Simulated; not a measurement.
**MoSi2-type RaAl2**

The computed numbers are results of PBEsol, scalar-relativistic (no spin polarisation) in a plane-wave PAW code at 600 eV, 12×12×12 k-mesh, Gaussian smearing of 0.05 eV; PAW files: the program's generated set soft_2.

```yaml
crystal:
  lattice:
    - [-1.83922, 1.83922, 6.27646]
    - [1.83922, -1.83922, 6.27646]
    - [1.83922, 1.83922, -6.27646]
  atoms:
    - { symbol: Ra, position: [0.00000, 0.00000, 0.00000] }
    - { symbol: Al, position: [0.29471, 0.29471, 0.00000] }
    - { symbol: Al, position: [0.70529, 0.70529, 0.00000] }
```

This is a trial structure made by placing the elements on a prototype's sites, so it needn't be the stable form.

The cell above was scaled in volume, and shape and atoms were relaxed at each volume within its symmetry. Energies are counted from the cell above.

| V (Å³/atom) | ΔE (meV/atom) | P from the stress (GPa) |
| --- | --- | --- |
| 27.176 | 5.20 | 1.54 |
| 27.743 | 1.21 | 0.72 |
| 28.309 | 0.00 | -0.04 |
| 28.875 | 1.31 | -0.71 |
| 29.441 | 4.88 | -1.30 |

Question: Do the energies and the pressures agree? Compare −ΔE/ΔV between neighbouring points (1 meV/Å³ = 0.1602 GPa) with the mean of their pressures.

Answer: 
| interval (Å³/atom) | −ΔE/ΔV (GPa) | mean P (GPa) |
| --- | --- | --- |
| 27.18 to 27.74 | 1.1 | 1.1 |
| 27.74 to 28.31 | 0.3 | 0.3 |
| 28.31 to 28.87 | -0.4 | -0.4 |
| 28.87 to 29.44 | -1.0 | -1.0 |
They differ by 0.00 GPa at most.

Question: What do the two routes give for V0, B0 and B0′?

Answer: A third-order Birch–Murnaghan fit of the energies: V0 = 28.29 Å³/atom, B0 = 36 GPa, B0′ = 4.3. A polynomial of P in ln V, with B = −dP/d ln V at P = 0: V0 = 28.28 Å³/atom, B0 = 36 GPa, B0′ = 4.3.

B0·V0 = 35.6 GPa × 28.29 Å³ = 6.29 eV/atom sets the scale: near the minimum ΔE ≈ ½ B0 V0 x², with x = V/V0 − 1, and a pressure of 0.4 GPa squeezes the volume by about 1 %. At the ends of the curve: x = −3.9 % predicts 4.8 meV/atom and the run gives 5.2; x = +4.1 % predicts 5.2 meV/atom and the run gives 4.9. The lopsidedness is anharmonic: atoms resist being pushed together more than being pulled apart.

For elements this heavy, spin–orbit coupling would shift levels and gaps; it isn't included here. The run is a metal.

Wall-clock times with 3 atoms in the input, where recorded: PBEsol single point, 39 s; PBEsol fixed-volume relaxation (3 runs), 40 to 44 s each. They ran on 4 threads (processor not recorded). The times give a sense of scale, and aren't a controlled comparison. The program was a development build.
